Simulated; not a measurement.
Au, first-principles data

Au:
```
Au
1.0
    0.00000     3.01329     3.01329
    3.01329     0.00000     3.01329
    3.01329     3.01329     0.00000
Au
2
Direct
  0.00000   0.00000   0.00000
  0.25000   0.25000   0.25000
```

Space group Fd-3m (No. 227), diamond; conventional cell a = b = c = 6.027 Å, α = β = γ = 90.00°.

Method: plane-wave PAW PBEsol. Structure relaxed to zero pressure with the same functional. Other levels are named where they apply.

### Cell and energy

```json
{
  "volume_per_atom": "27.36 Å³",
  "density": "11.95 g/cm³"
}
```

### Electronic structure

```json
{
 "electronic_character": "metallic (no gap)",
 "Density of states at the Fermi level": "0.42 states/eV per atom (mean over ±0.08 eV)",
 "Gap with spin–orbit coupling": "none (metallic)"
}
```

### Mechanics

```json
{
  "Bulk modulus (Birch–Murnaghan fit)": "68.2 GPa",
  "Pressure derivative B′": "5.7",
  "Elastic constants (relaxed ions, GPa)": "C11 = 59.8, C12 = 72.7, C44 = -10.1",
  "mechanical_stability": "unstable (C has a negative eigenvalue)"
}
```

### Phonons

```json
{
  "highest_zone_centre_frequency": "131 cm⁻¹",
  "zone_centre_stability": "no imaginary mode at Γ"
}
```

The start of the workflow was typed in or built on a structure type; neither database checked (COD, Materials Project) lists it. It is not the phase usual at ambient conditions (space group No. 225). Symmetry was held in the PBEsol relaxation. As this level gives no gap, shear constants depend on the k-mesh and smearing (Fermi–Dirac, 0.1 eV here). As this level gives no gap, phonon frequencies hold no LO–TO term and depend on the k-mesh and smearing (Fermi–Dirac, 0.1 eV here). Scalar-relativistic: spin–orbit coupling is off unless named, which matters more the heavier the elements.

Potentials: the earlier of the program's two PAW sets. The files were generated under PBE; for other functionals the program regenerates the frozen cores, and for LDA and PBEsol the local potential too.
